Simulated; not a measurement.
BP (rock salt, Fm-3m), a = 4.2886 Å, b = 4.2886 Å, c = 4.2886 Å, α = 90.00°, β = 90.00°, γ = 90.00°; the cell used has 2 atoms.

Relaxed with PBEsol.

Which orbitals make up the states near the Fermi level in PBEsol (plane waves, PAW)?

Within 0.5 eV of the Fermi level: B 2p 43 %, P 3p 31 %, B 2s 13 %, P 3s 9 %. Projections are on Löwdin-orthogonalised atomic valence shells; empty p or d shells of many metals are not among them.

Tabulate the density of states.

States/eV per cell of 2 atoms, in 0.25 eV bins, energy from the Fermi level.

| E (eV) | total | P 3p | B 2p | B 2s |
|---|---|---|---|---|
| -7.85 | 0.49 | 0.22 | 0.12 | 0.08 |
| -7.60 | 0.50 | 0.23 | 0.12 | 0.08 |
| -7.35 | 0.54 | 0.25 | 0.14 | 0.08 |
| -7.10 | 0.54 | 0.25 | 0.14 | 0.08 |
| -6.85 | 0.56 | 0.25 | 0.15 | 0.08 |
| -6.60 | 0.57 | 0.26 | 0.16 | 0.08 |
| -6.35 | 0.58 | 0.26 | 0.17 | 0.08 |
| -6.10 | 0.59 | 0.27 | 0.18 | 0.08 |
| -5.85 | 0.61 | 0.28 | 0.19 | 0.08 |
| -5.60 | 0.62 | 0.28 | 0.20 | 0.08 |
| -5.35 | 0.64 | 0.29 | 0.21 | 0.08 |
| -5.10 | 0.66 | 0.30 | 0.22 | 0.07 |
| -4.85 | 0.68 | 0.32 | 0.24 | 0.07 |
| -4.60 | 0.73 | 0.34 | 0.26 | 0.07 |
| -4.35 | 0.81 | 0.39 | 0.31 | 0.06 |
| -4.10 | 0.80 | 0.38 | 0.31 | 0.06 |
| -3.85 | 0.77 | 0.36 | 0.30 | 0.06 |
| -3.60 | 0.74 | 0.35 | 0.29 | 0.05 |
| -3.35 | 0.71 | 0.33 | 0.28 | 0.05 |
| -3.10 | 0.68 | 0.32 | 0.28 | 0.04 |
| -2.85 | 0.65 | 0.30 | 0.27 | 0.04 |
| -2.60 | 0.63 | 0.29 | 0.26 | 0.04 |
| -2.35 | 0.62 | 0.27 | 0.25 | 0.05 |
| -2.10 | 0.61 | 0.26 | 0.24 | 0.05 |
| -1.85 | 0.60 | 0.25 | 0.24 | 0.06 |
| -1.60 | 0.59 | 0.24 | 0.23 | 0.06 |
| -1.35 | 0.59 | 0.23 | 0.23 | 0.07 |
| -1.10 | 0.59 | 0.22 | 0.23 | 0.07 |
| -0.85 | 0.59 | 0.21 | 0.23 | 0.08 |
| -0.60 | 0.59 | 0.20 | 0.23 | 0.08 |
| -0.35 | 0.59 | 0.19 | 0.23 | 0.09 |
| -0.10 | 0.64 | 0.20 | 0.26 | 0.09 |
| 0.15 | 0.79 | 0.25 | 0.34 | 0.10 |
| 0.40 | 0.83 | 0.24 | 0.39 | 0.10 |
| 0.65 | 0.75 | 0.20 | 0.36 | 0.09 |
| 0.90 | 0.67 | 0.18 | 0.30 | 0.08 |
| 1.15 | 0.66 | 0.21 | 0.27 | 0.07 |
| 1.40 | 0.66 | 0.24 | 0.25 | 0.07 |
| 1.65 | 0.67 | 0.24 | 0.25 | 0.06 |
| 1.90 | 0.68 | 0.23 | 0.28 | 0.06 |
| 2.15 | 0.65 | 0.20 | 0.28 | 0.05 |
| 2.40 | 0.61 | 0.16 | 0.28 | 0.04 |
| 2.65 | 0.51 | 0.13 | 0.22 | 0.03 |
| 2.90 | 0.45 | 0.13 | 0.17 | 0.02 |
| 3.15 | 0.47 | 0.15 | 0.16 | 0.03 |
| 3.40 | 0.47 | 0.17 | 0.13 | 0.03 |
| 3.65 | 0.49 | 0.19 | 0.12 | 0.04 |
| 3.90 | 0.53 | 0.20 | 0.12 | 0.04 |
| 4.15 | 0.55 | 0.20 | 0.13 | 0.05 |
| 4.40 | 0.58 | 0.20 | 0.13 | 0.05 |
| 4.65 | 0.59 | 0.20 | 0.13 | 0.05 |

The start of the workflow was typed in or built on a structure type; neither database checked (COD, Materials Project) lists it. It is not the phase usual at ambient conditions (space group No. 216). The cell was relaxed with PBEsol under the symmetry of its start; of distortions, only those at the zone centre were tested. Its formation energy is positive at this level, so the cell may be metastable or incomplete.

Potentials: the earlier of the program's two PAW sets. The files were generated under PBE; for other functionals the program regenerates the frozen cores, and for LDA and PBEsol the local potential too.
